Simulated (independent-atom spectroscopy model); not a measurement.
# MnTlF₃: microprobe k-ratios

Material: MnTlF₃, density 6.915 g/cm³ (from a DFT-relaxed cell). k-ratios are calculated against notional pure-element standards by Monte Carlo with 8000 tracks; absorption is included, secondary fluorescence is not, and H to Be give no line. Absorption of lines under 1 keV comes from tables that are poor there, so their k-ratios are uncertain by tens of per cent; lines near an edge of the matrix are ill-defined too.

Beam 25 keV at normal incidence, take-off angle 40°.

```csv
line,mass share (%),k-ratio,k / mass fraction,escaping fraction,mean depth (nm)
Mn Kα,17.4,0.166,0.96,0.84,530
Tl Mα,64.6,0.599,0.93,0.60,600
F Kα,18.0,0.0378,0.21,0.09,650
```

Run: 0.74 s of CPU time on 1 thread of Intel(R) Xeon(R) Processor @ 2.60GHz (shared host), peak memory 0.87 GiB. The time includes the standards where they had not yet been cached.
